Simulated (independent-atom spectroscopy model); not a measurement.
Calculated: specular X-ray reflectivity by Parratt recursion with Névot-Croce roughness and Henke factors; no beam divergence or background; θ is the grazing angle of incidence, not 2θ. Photon energy 10000 eV (λ = 1.2398 Å).

Q: A film of NiO lies on InP (density 4.81 g/cm³, roughness 0.22 nm). What thickness, density and surface roughness give this curve?

| θ (°) | log₁₀ R |
| --- | --- |
| 0.09 | -0.02 |
| 0.13 | -0.04 |
| 0.17 | -0.06 |
| 0.21 | -0.08 |
| 0.25 | -0.16 |
| 0.29 | -0.44 |
| 0.33 | -1.19 |
| 0.37 | -1.43 |
| 0.41 | -1.48 |
| 0.45 | -1.87 |
| 0.49 | -2.32 |
| 0.53 | -2.23 |
| 0.57 | -2.23 |
| 0.61 | -2.49 |
| 0.65 | -2.93 |
| 0.69 | -2.95 |
| 0.73 | -2.80 |
| 0.77 | -2.89 |
| 0.81 | -3.23 |
| 0.85 | -3.58 |
| 0.89 | -3.41 |
| 0.93 | -3.29 |
| 0.97 | -3.44 |
| 1.01 | -3.84 |
| 1.05 | -4.09 |
| 1.09 | -3.81 |
| 1.13 | -3.73 |
| 1.17 | -3.92 |
| 1.21 | -4.39 |
| 1.25 | -4.52 |
| 1.29 | -4.20 |
| 1.33 | -4.14 |
| 1.37 | -4.37 |
| 1.41 | -4.92 |
| 1.45 | -4.92 |
| 1.49 | -4.56 |
| 1.53 | -4.52 |
| 1.57 | -4.80 |
| 1.61 | -5.46 |
| 1.65 | -5.31 |
| 1.69 | -4.90 |
| 1.73 | -4.88 |
| 1.77 | -5.21 |
| 1.81 | -6.05 |
| 1.85 | -5.67 |
| 1.89 | -5.24 |
| 1.93 | -5.23 |
| 1.97 | -5.60 |
| 2.01 | -6.76 |
| 2.05 | -6.01 |

A: The curve was made with thickness 17.8 nm, density 6 g/cm³ and roughness 0.47 nm. In a fit the fringe spacing fixes the thickness, the fringe contrast, and the critical angle where the film's is the higher one, the density, and the decay at high angle the roughness. Three successive clear minima on this grid, from 1.61° to 2.01°, give λ/(2Δsin θ) ≈ 18 nm without a refraction correction.
